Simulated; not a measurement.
## LaWN$_{3}$, first-principles data

LaWN3:
```yaml
crystal:
  lattice:
    - [2.82380, 1.63032, 4.57666]
    - [-2.82380, 1.63032, 4.57666]
    - [0.00000, -3.26064, 4.57666]
  atoms:
    - { symbol: La, position: [0.53680, 0.53680, 0.53680] }
    - { symbol: La, position: [0.03680, 0.03680, 0.03680] }
    - { symbol: W, position: [0.78547, 0.78547, 0.78547] }
    - { symbol: W, position: [0.28547, 0.28547, 0.28547] }
    - { symbol: N, position: [0.00039, 0.10326, 0.55578] }
    - { symbol: N, position: [0.55578, 0.00039, 0.10326] }
    - { symbol: N, position: [0.10326, 0.55578, 0.00039] }
    - { symbol: N, position: [0.05578, 0.60326, 0.50039] }
    - { symbol: N, position: [0.60326, 0.50039, 0.05578] }
    - { symbol: N, position: [0.50039, 0.05578, 0.60326] }
```

Space group R3c (No. 161); conventional cell a = 5.6476 Å, b = 5.6476 Å, c = 13.7300 Å, α = 90.00°, β = 90.00°, γ = 120.00°.

Method: PBEsol in a plane-wave PAW code. Structure relaxed to zero pressure with the same functional. Other levels are named where they apply.

### Cell and energy

```yaml
volume_per_atom: 12.64 Å³
density: 9.58 g/cm³
Formation energy from the elements (no fitted shifts): -110 kJ/mol of atoms
```

### Electronic structure

```yaml
band_gap: 0.98 eV (indirect)
valence_band_maximum: at F
conduction_band_minimum: off the standard path, at k = (-0.094, -0.094, 0.021) in fractions of the reciprocal vectors
smallest_direct_gap_on_the_standard_path: 1.24 eV
electron_effective_mass: 0.55, 0.69, 0.76 mₑ (principal values)
hole_effective_mass: 1.00, 2.3, 2.6 mₑ (principal values)
HSE06 gap on the PBEsol cell: 1.74 eV
Gap with spin–orbit coupling: 0.93 eV
```

### Mechanics

```yaml
Bulk modulus (Birch–Murnaghan fit): 195 GPa
Pressure derivative B′: 6.8
Elastic constants (relaxed ions, GPa): C11 = 349, C12 = 192, C13 = 113, C14 = 43.9, C33 = 302, C44 = 63.7
mechanical_stability: stable (all eigenvalues of C positive)
hill_bulk_and_shear_moduli: 202 and 64.6 GPa
Young's modulus: 175 GPa
Poisson's ratio: 0.36
debye_temperature_from_the_elastic_constants: 373 K
Piezoelectric stress constants (proper, relaxed ions, C/m²): e15 = e24 = -6.19, e16 = e21 = 1.44, e22 = -1.44, e31 = e32 = -2.12, e33 = -4.51
```

### Dielectric response

```yaml
Electronic dielectric constant ε∞ (DFPT): 15.6 (xx = yy), 12.6 (zz)
Static dielectric constant ε0 (ions relaxed, cell fixed): 108 (xx = yy), 41.9 (zz)
Born charges (a third of the trace): La +4.40, W +9.10, N -4.50 e
Largest static χ(2) component: 190 pm/V
```

### Phonons

```yaml
Highest zone-centre frequency (without LO–TO term): 973 cm⁻¹
zone_centre_stability: no imaginary mode at Γ
dynamical_stability_on_the_path: stable (no imaginary branch)
zero_point_energy: 64.5 meV/atom
Vibrational entropy at 300 K: 22.4 J/(K·mol of atoms)
```

The workflow started from a Materials Project entry (that database holds measured and hypothetical structures alike); the Crystallography Open Database copy checked does not list it. Whether it is the stable phase at ambient conditions was not checked. The cell was relaxed with PBEsol under the symmetry of its start. No spin polarisation was allowed. Signs of piezoelectric constants follow the polarity of the cell as given. The references are the lowest solids computed at this level, not always the standard phases (solids in place of the gases). Scalar-relativistic: spin–orbit coupling is off unless named, which matters more the heavier the elements.

Potentials: the later of the program's two PAW sets.
